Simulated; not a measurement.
hypothetical Be (diamond)

```yaml
crystal:
  lattice:
    - [0.00000, 4.89739, 4.89739]
    - [2.44869, 2.44869, 4.89739]
    - [2.44869, 2.44869, 0.00000]
  atoms:
    - { symbol: Be, position: [0.00000, 0.75000, 0.75000] }
    - { symbol: Be, position: [0.50000, 0.75000, 0.75000] }
    - { symbol: Be, position: [0.00000, 0.50000, 0.50000] }
    - { symbol: Be, position: [0.50000, 0.50000, 0.50000] }
```

The atoms move by Q₁u₁ + Q₂u₂, where u₁ and u₂ are phonon patterns at X = (0.5, 0.5, 0.0) with harmonic wavenumbers 418i cm⁻¹ and 418i cm⁻¹; the cell is fixed. The undisplaced cell, held in its symmetry, isn't the lowest point of the map. (q is in reciprocal vectors of the primitive cell; the cell shown is doubled to hold the pattern.)

| atom | u₁ | u₂ |
|---|---|---|
| Be1 | (0.929, 0.371, 0.000) | (0.371, -0.929, 0.000) |
| Be2 | (-0.929, -0.371, 0.000) | (-0.371, 0.929, 0.000) |
| Be3 | (0.371, 0.929, 0.000) | (-0.929, 0.371, 0.000) |
| Be4 | (-0.371, -0.929, 0.000) | (0.929, -0.371, 0.000) |

Computed with PBE (plane waves to 420 eV, PAW, scalar-relativistic). k mesh 13×13×13 (Γ-centred), Fermi-Dirac smearing 0.05 eV. The energy includes the smearing's −TS. With partly filled bands, energies and forces of such displacements shift with the k mesh and the smearing. Be was placed on the diamond prototype; in this space group it isn't among the measured cells at hand, so it is a hypothetical phase, unless it forms under other conditions; the measured ambient cells at hand have space group No. 194. Be was relaxed with its symmetry unable to fall. The zero of ΔE is the undisplaced structure. Axes are in Å.

Problem. Give the computed ΔE (meV/cell) at all points of the grid Q₁ = -0.594, -0.396, -0.198, 0.000, 0.198, 0.396, 0.594 by Q₂ = -0.594, -0.396, -0.198, 0.000, 0.198, 0.396, 0.594.

Solution. ΔE (meV/cell), with Q₁ across and Q₂ down:

```tsv
Q₂ \ Q₁	-0.594	-0.396	-0.198	0.000	0.198	0.396	0.594
-0.594	-2402	-2085	-1892	-1953	-2167	-2351	-2402
-0.396	-2351	-1837	-1353	-1222	-1470	-1837	-2085
-0.198	-2167	-1470	-720	-397	-720	-1353	-1892
0.000	-1953	-1222	-397	0	-397	-1222	-1953
0.198	-1892	-1353	-720	-397	-720	-1470	-2167
0.396	-2085	-1837	-1470	-1222	-1353	-1837	-2351
0.594	-2402	-2351	-2167	-1953	-1892	-2085	-2402
```

(For displaced atoms, the force is minus the slope of the energy, and its curvature is a force constant, which sets phonon frequencies.)
